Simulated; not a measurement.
KNaICl (P4/mmm) from a database of computed structures, relaxed with r2SCAN, was run in a plane-wave code under altered settings. All numbers are computed, without spin polarisation but where a row says otherwise.

```
CELL_PARAMETERS angstrom
4.45710 0.00000 0.00000
0.00000 4.45710 0.00000
0.00000 0.00000 6.74877
ATOMIC_POSITIONS crystal
K 0.50000 0.50000 0.50000
Na 0.00000 0.00000 0.00000
I 0.50000 0.50000 0.00000
Cl 0.00000 0.00000 0.50000
```

The base run's other keys:
```yaml
kpoints:
  mp_grid: { grid: [4, 4, 2] }
hamiltonian:
  xc: hse06
scf:
  occupations: { method: fixed }
  n_extra_bands: 5
```

It takes 11 iterations with 2639 plane waves at 420 eV and 12 k points, and leaves a mean stress of +0.38 GPa. The gap over this mesh is 5.136 eV. It ran on 4 threads of Arm Neoverse N1 (shared host).

Outcomes, with energy and stress as changes against the base:
```
                                     setting    outcome  ΔF (meV/atom)  Δ mean stress (GPa)  gap on the mesh (eV)  iterations  wall time
 PBE hybrid, exx coeff 0.4, omega 0.2078 1/Å  converged              –                 -0.2                 5.782          13       32 s
PBE hybrid, exx coeff 0.35, omega 0.2078 1/Å  converged              –                 -0.1                 5.565          11       27 s
   PBE hybrid, exx coeff 0.35, omega 0.1 1/Å  converged              –                 -0.1                 6.036          11       27 s
       PBE hybrid, exx coeff 1.5, unscreened    refused              –                    –                     –           –     0.03 s
               scf.occupations: gaussian 0.5  converged            0.0                  0.0                 5.136          11       27 s
```
A dash marks a value that wasn't obtained or can't be compared. Stress is positive in compression. The base took 27 s. The base's mesh is coarse for a hybrid, so its own values aren't converged.

- PBE hybrid, exx coeff 0.4, omega 0.2078 1/Å. That is 40 % exact exchange, screened with ω = 0.2078 1/Å, against HSE06's 25 % screened at 0.208 1/Å. The mean stress moves by -0.2 GPa and the gap on the mesh by +0.647 eV (to 5.782). Totals of different functionals aren't comparable.
- PBE hybrid, exx coeff 0.35, omega 0.2078 1/Å. That is 35 % exact exchange, screened with ω = 0.2078 1/Å, against HSE06's 25 % screened at 0.208 1/Å. The mean stress moves by -0.1 GPa and the gap on the mesh by +0.430 eV (to 5.565). Totals of different functionals aren't comparable.
- PBE hybrid, exx coeff 0.35, omega 0.1 1/Å. That is 35 % exact exchange, screened with ω = 0.1 1/Å, against HSE06's 25 % screened at 0.208 1/Å. The mean stress moves by -0.1 GPa and the gap on the mesh by +0.900 eV (to 6.036). Totals of different functionals aren't comparable. The program warns that on this mesh the truncation of the exchange isn't bounded, so part of the change can be an error of the mesh.
- PBE hybrid, exx coeff 1.5, unscreened. The program doesn't start. Error: invalid value for `hamiltonian.xc.exx.coeff`: must be finite and in (0, 1]; got 1.5

Within 1 meV an atom, 0.1 GPa and 0.005 eV of the base stay: scf.occupations: gaussian 0.5.

Spin-orbit coupling is left out, which matters wherever the heavy atoms make up the band edges.

The stress of a hybrid is loosely converged in these runs.

The meshes of the hybrids are coarse, so their gaps aren't converged to the digits shown.
